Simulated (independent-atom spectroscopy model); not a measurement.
Calculated for a thin film: kinematic factor at the mean atomic weight, Rutherford cross section in the laboratory frame with L'Ecuyer screening, area = atoms × cross section. Energy loss, isotope splitting and nuclear resonances are left out, resolution is ideal, and atoms about as light as the ion give no peak. Conditions: 2.3 MeV ⁴He ions, scattering angle 165°.

Q: Which composition gives this spectrum?

| energy (keV) | relative intensity |
| --- | --- |
| 1835 | 18.6 |
| 1984 | 41.0 |
| 2106 | 100.0 |

In this model the signal per atom, relative to the largest, is 0.186 for the peak at 1835, 0.410 for the peak at 1984, 1.00 for the peak at 2106.

A. Hf₆Ga₁₆Pd₇
B. Hf₂Ga₂Pd
C. HfGaPd
D. Hf₂Ga₃Pd

A: C. Assignments: 1835 Ga, 1984 Pd, 2106 Hf. Intensity over signal per atom gives Ga 18.6/0.186 ≈ 100, Pd 41.0/0.410 ≈ 100, Hf 100.0/1.00 ≈ 100, in the ratio 1 : 1 : 1.
